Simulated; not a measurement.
The cell whose phonons are given is a generated cell of MoRu: the first start was made by placing the elements on the sites of a structure type, and the end was not matched to a known phase here, so it may be hypothetical.

Phonons of a relaxed structure of MoRu by density-functional perturbation theory (low response-accuracy setting, no LO–TO term) at Γ and zone-boundary points with q components 0 or ½ of the primitive reciprocal vectors. These are PBEsol (plane waves to 420 eV, PAW, scalar-relativistic) values and carry that method's errors. Γ-centred k-mesh 14×14×10, Fermi–Dirac smearing 0.05 eV. The values are rounded to 5 cm⁻¹; in metals and narrow-gap cells they move by 10 % and more with mesh and smearing.

```xyz
4
Lattice="4.2816 0.0000 0.0000 -2.1408 3.7080 0.0000 0.0000 0.0000 4.8422" Properties=species:S:1:pos:R:3 pbc="T T T"
Ru     0.0000     2.4720     1.2106
Ru     2.1408     1.2360     3.6317
Mo     0.0000     2.4720     3.6317
Mo     2.1408     1.2360     1.2106
```

Space group P6₃/mmc (No. 194).

```
q                                 wavenumbers (cm⁻¹; i marks imaginary)
-----------  ----------------------------------------------------------
Γ                  190i, 80i (×2), 0 (×3), 165, 220, 245 (×2), 260 (×2)
M (½, 0, 0)       140i, 80i, 65i, 45, 140, 165, 170, 195, 200 (×3), 205
A (0, 0, ½)                      50i (×4), 185 (×2), 205 (×2), 260 (×4)
L (½, 0, ½)  15i (×2), 150 (×2), 175 (×2), 200 (×2), 205 (×2), 210 (×2)
```

It is dynamically unstable: imaginary modes at Γ (190i cm⁻¹), M (½, 0, 0) (140i cm⁻¹), A (0, 0, ½) (50i cm⁻¹) and, weakly, L (½, 0, ½) (15i cm⁻¹).

Following the mode at Γ: The pattern moves Ru by 0.68, Mo by 1.00 (largest amplitude of each element, relative to the largest of all) and lowers the symmetry to P-3m1 (No. 164) in a cell of 4 atoms. On relaxation it does not go back: it reaches P-3m1 (No. 164), 0.45 eV/atom below the parent; volume -13.1 %.

MoRu is modelled in the trigonal space group P-3m1 (No. 164), Pearson symbol hP4. Cell: a = b = 3.655 Å, c = 5.775 Å, α = β = 90.00°, γ = 120.00°. Ru on 2d has 3 Mo at 2.495 Å and 2 Mo at 2.883–2.892 Å and 3 Ru at 2.619 Å. Mo on 2d is surrounded by 3 Ru at 2.495 Å and 2 Ru at 2.883–2.892 Å and 3 Mo at 2.624 Å and 6 Mo at 3.655 Å. (Neighbours: up to the widest gap in distance over summed covalent radii, below 1.35, at either atom.)

Following the mode at M (½, 0, 0): The pattern moves Ru by 0.67, Mo by 1.00 (largest amplitude of each element, relative to the largest of all) and lowers the symmetry to Pnma (No. 62) in a cell of 8 atoms. On relaxation it does not go back: it reaches Pnma (No. 62), 1.09 eV/atom below the parent; volume -25.2 %.

Space group Pnma (No. 62); a = 4.8534 Å, b = 4.3555 Å, c = 5.4425 Å, α = 90.00°, β = 90.00°, γ = 90.00°

| atom | site | symmetry | x | y | z |
|---|---|---|---|---|---|
| Ru | 4c | .m. | 0.4126 | 0.2500 | 0.3721 |
| Mo | 4c | .m. | 0.1120 | 0.7500 | 0.3863 |

All runs were made without spin polarisation; magnetic states were not tried.
